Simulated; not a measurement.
Pt2Ge (space group P-62m)

```
CELL_PARAMETERS angstrom
      6.71615     0.00000     0.00000
     -3.35807     5.81635     0.00000
      0.00000     0.00000     3.43683
ATOMIC_POSITIONS crystal
  Ge 0.66667 0.33333 0.00000
  Ge 0.33333 0.66667 0.00000
  Ge 0.00000 0.00000 0.50000
  Pt 0.62400 0.00000 0.50000
  Pt 0.37600 0.37600 0.50000
  Pt 0.00000 0.62400 0.50000
  Pt 0.00000 0.28613 0.00000
  Pt 0.28613 0.00000 0.00000
  Pt 0.71387 0.71387 0.00000
```

The slice is a (-1 1 0 0) plane (indices of the conventional cell) through the point (0.667, 0.333, 0.000) (fractional), spanned by u = [001] and v = [110] in vectors of this cell: u (3.44 Å) and v (6.72 Å, at 90° to u). It covers one period; positions are fractions (u, v).

The numbers are results of LDA (plane waves to 420 eV, PAW, scalar-relativistic), not measurements. k mesh 8×8×14. These are valence fields of a PAW run, semicore shells included where kept as valence: close to a nucleus they are smooth pseudo fields. Pt2Ge is run without spin polarisation. Pt2Ge was relaxed with its symmetry unable to fall. Spin-orbit coupling is left out, though Pt is heavy. This structure of Pt2Ge comes from the Materials Project and wasn't matched to a measured cell, so whether it has been observed is unchecked.

**Question.** Sketch the electrostatic potential energy of an electron, from the cell's mean on this plane as a map.

**Answer.** 
| v \ u | 0.00 | 0.14 | 0.29 | 0.43 | 0.57 | 0.71 | 0.86 |
|---|---|---|---|---|---|---|---|
| 0.93 | x | x | 6.2 | 12.9 | 12.9 | 6.2 | x |
| 0.86 | x | <6.0 | 11.4 | 13.7 | 13.7 | 11.4 | <6.0 |
| 0.79 | x | <6.0 | 11.6 | 13.9 | 13.9 | 11.6 | <6.0 |
| 0.71 | x | x | 6.4 | 13.5 | 13.5 | 6.4 | x |
| 0.64 | x | x | <6.0 | 13.2 | 13.2 | <6.0 | x |
| 0.57 | x | x | 6.4 | 13.3 | 13.3 | 6.4 | x |
| 0.50 | x | <6.0 | 10.5 | 10.6 | 10.6 | 10.5 | <6.0 |
| 0.43 | 12.2 | 11.6 | <6.0 | x | x | <6.0 | 11.6 |
| 0.36 | 13.7 | 10.6 | x | x | x | x | 10.6 |
| 0.29 | 13.5 | 10.1 | x | x | x | x | 10.1 |
| 0.21 | 11.9 | 10.8 | <6.0 | x | x | <6.0 | 10.8 |
| 0.14 | x | <6.0 | 9.3 | 8.2 | 8.2 | 9.3 | <6.0 |
| 0.07 | x | x | 6.0 | 12.5 | 12.5 | 6.0 | x |
| 0.00 | x | x | x | 12.4 | 12.4 | x | x |

Values: electrostatic potential energy of an electron, from the cell's mean, in eV. Points within 1 Å of a nucleus are blanked (x), as the pseudised field means little there. Values under 6 eV are set to 6. The zero, the cell's mean, hangs on the PAW cores.
